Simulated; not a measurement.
**Computed properties of ZrRu**

ZrRu:
Space group Fm-3m (No. 225); a = b = c = 5.287 Å, α = β = γ = 90.00°

```
atom  site  symmetry       x       y       z
----  ----  --------  ------  ------  ------
Ru      4a      m-3m  0.0000  0.0000  0.0000
Zr      4b      m-3m  0.5000  0.5000  0.5000
```
(The calculation used a cell of 2 atoms; values per cell refer to that cell.)

Space group Fm-3m (No. 225), rock salt; conventional cell a = b = c = 5.287 Å, α = β = γ = 90.00°.

Method: PBEsol (plane waves, PAW). Structure relaxed to zero pressure with the same functional. Other levels are named where they apply.

Cell and energy:

- Volume per atom: 18.47 Å³
- Density: 8.64 g/cm³
- Formation energy from the elements (no fitted shifts): 0.099 eV/atom

Electronic structure:

- Electronic character: metallic (no gap)
- Density of states at the Fermi level: 0.13 states/eV per atom (mean over ±0.08 eV)
- Gap with spin–orbit coupling: about 0.14 eV on the mesh and path

Mechanics:

- Bulk modulus (Birch–Murnaghan fit) = 154 GPa
- Pressure derivative B′ = 4.2
- Elastic constants (relaxed ions, GPa) = C11 = 278, C12 = 91.1, C44 = -22.2
- Mechanical stability = unstable (C has a negative eigenvalue)

Phonons:

- Highest zone-centre frequency = 170 cm⁻¹
- Zone-centre stability = no imaginary mode at Γ

The start of the workflow was typed in or built on a structure type; neither database checked (COD, Materials Project) lists it. COD files the formula under space group No. 221. Its standing as an ambient phase is unchecked. The PBEsol relaxation kept the symmetry of its start. The run is not spin-polarised. As this level gives no gap, shear constants depend on the k-mesh and smearing (Fermi–Dirac, 0.1 eV here). As this level gives no gap, phonon frequencies hold no LO–TO term and depend on the k-mesh and smearing (Fermi–Dirac, 0.1 eV here). The references are the lowest solids computed at this level, not always the standard phases. Spin–orbit coupling is left out wherever it is not named.

Potentials: the later of the program's two PAW sets.
